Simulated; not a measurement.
**PaTe2 in the fluorite structure**

Method: PBE, scalar-relativistic; collinear spin; PAW, 420 eV, Γ-centred 8×8×8 mesh, 0.05 eV Gaussian smearing; PAW files: the program's generated set soft_2.

```yaml
crystal:
  lattice:
    - [0.00000, 3.70625, 3.70625]
    - [3.70625, 0.00000, 3.70625]
    - [3.70625, 3.70625, 0.00000]
  atoms:
    - { symbol: Pa, position: [0.00000, 0.00000, 0.00000] }
    - { symbol: Te, position: [0.25000, 0.25000, 0.25000] }
    - { symbol: Te, position: [0.75000, 0.75000, 0.75000] }
```

This is a trial structure made by placing the elements on a prototype's sites, so it needn't be the stable form.

Magnetic state: ferromagnetic, site spin moments Pa 0.97 μB.

Q: Which orbitals carry the states at the Fermi level, and how many states are there?

A: Within 0.1 eV of it: Pa 5f 89 %, Pa 6d 8 % (shares among the projected shells). The Fermi level sits on a steep edge: the density of states is 5.4, 6.6 and 7.8 states/eV per cell at −0.1, 0 and +0.1 eV.

Density of states (tetrahedra, averaged over 0.3 eV; states/eV per cell of 3 atoms; energy in eV from the Fermi level; projections on Löwdin-orthogonalised atomic orbitals, summed over sites):

```tsv
E	total	Te 5p	Pa 5f up	Pa 5f down	Pa 6d up	Pa 6d down
-5.80	0.0	0.0	0.0	0.0	0.0	0.0
-5.50	0.3	0.2	0.0	0.0	0.0	0.0
-5.20	1.0	0.7	0.0	0.0	0.1	0.1
-4.90	1.1	0.8	0.0	0.0	0.1	0.1
-4.60	2.2	1.5	0.0	0.0	0.3	0.2
-4.30	5.8	4.0	0.0	0.0	0.7	0.7
-4.00	3.7	2.6	0.0	0.0	0.4	0.4
-3.70	3.6	2.6	0.1	0.1	0.3	0.3
-3.40	1.9	1.4	0.0	0.0	0.2	0.2
-3.10	0.9	0.6	0.0	0.0	0.1	0.1
-2.80	2.7	1.9	0.1	0.1	0.2	0.2
-2.50	2.8	2.0	0.2	0.1	0.2	0.2
-2.20	2.6	1.8	0.2	0.1	0.2	0.2
-1.90	3.1	2.1	0.3	0.2	0.2	0.2
-1.60	4.8	3.2	0.4	0.2	0.5	0.4
-1.30	3.1	2.0	0.4	0.4	0.1	0.2
-1.00	0.1	0.1	0.0	0.0	0.0	0.0
-0.70	0.0	0.0	0.0	0.0	0.0	0.0
-0.40	0.0	0.0	0.0	0.0	0.0	0.0
-0.10	4.8	0.0	4.4	0.0	0.3	0.0
0.20	9.5	0.1	8.4	0.1	0.7	0.1
0.50	14.8	0.3	5.3	7.4	0.6	0.8
0.80	13.8	0.6	1.8	8.7	1.5	0.8
1.10	6.4	0.6	0.7	2.4	1.3	1.1
1.40	6.7	1.0	0.5	2.0	1.4	1.4
1.70	3.4	0.7	0.1	0.8	0.2	1.5
2.00	0.5	0.1	0.0	0.1	0.0	0.2
2.30	0.2	0.0	0.0	0.0	0.1	0.0
2.60	2.6	0.3	0.0	0.0	1.2	0.3
2.90	3.1	0.5	0.0	0.1	0.5	1.2
3.20	1.3	0.3	0.0	0.0	0.4	0.3
3.50	3.0	0.9	0.0	0.0	0.7	0.7
3.80	2.2	0.7	0.0	0.0	0.4	0.5
4.10	3.0	1.0	0.0	0.0	0.7	0.6
4.40	2.5	0.7	0.0	0.0	0.5	0.5
4.70	2.2	0.6	0.0	0.0	0.4	0.4
5.00	2.2	0.4	0.0	0.0	0.1	0.3
```

Formal charges Pa⁴⁺, Te²⁻ leave Pa⁴⁺ with an open 5f¹ shell. Nothing in this functional splits the part-filled shell enough, so f states lie at the Fermi level.

Hund's first rule gives Pa⁴⁺ with 1 f electron 1 unpaired spin, a spin moment of 1 μB; the run has 0.97 μB on Pa (atomic spheres) and 1.94 f electrons on orthogonalised orbitals. The moment is close to the ion's, so the f band is nearly fully polarised, though its occupations are fractional. Without spin–orbit coupling the orbital moment, which opposes the spin in such a shell (free ion: L = 3 beside 2S = 1), is missing, so this isn't the moment that neutrons would see.

Semilocal functionals without a Hubbard U often give a metal, as here, for f-electron compounds that are insulators. These numbers lack spin–orbit coupling. The run wasn't fully tested for a lower electronic state. The order of the orbitals lowers the symmetry, along an axis that is one of several equivalent ones. Site moments are of spin, integrated over atomic spheres. Only parallel moments were tried, so the real magnetic order may be another.

Cost: a run of the calculation behind this (3 atoms in its input, 3 SCF iterations) needed 53 s on 2 threads of Arm Neoverse N1, with a peak memory of 0.73 GiB. Launch command: `dft run input.yaml --threads 2 --pin off --max-ram 3072MiB --backend cpu --events-out ev --progress --plain --runs-dir out`. The host was shared with other jobs. The program was a development build.
